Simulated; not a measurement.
Each is relaxed and computed with r²SCAN in a plane-wave PAW code. Which alone has a direct gap?
(A) TbO2, fluorite
(B) SnO2, rutile
(C) KTaO3, cubic perovskite
(D) Li2MoO3, P-1 (Pearson symbol aP12)

B, SnO2, rutile. SnO2: gap 1.77 eV (direct); Li2MoO3: gap 0.21 eV (indirect); KTaO3: gap 2.63 eV (indirect); TbO2: gap 1.09 eV (indirect). The 4f shell is in the valence, and the state reached may lie above the lowest one. Spin orders computed, not proven ground states: TbO2, fluorite antiferromagnetic. Standing as an ambient phase not checked: Li2MoO3, P-1 (Pearson symbol aP12); TbO2, fluorite. Perhaps ordered models of mixed-site phases: Li2MoO3, P-1 (Pearson symbol aP12). All cells were relaxed under the symmetry of their starts (and spin orders); stability against distortions was not tested throughout. Rows with no word on spin ran without spin polarisation. No Hubbard U is applied. Spin–orbit coupling is left out wherever it is not named.

Potentials: the later of the program's two PAW sets.
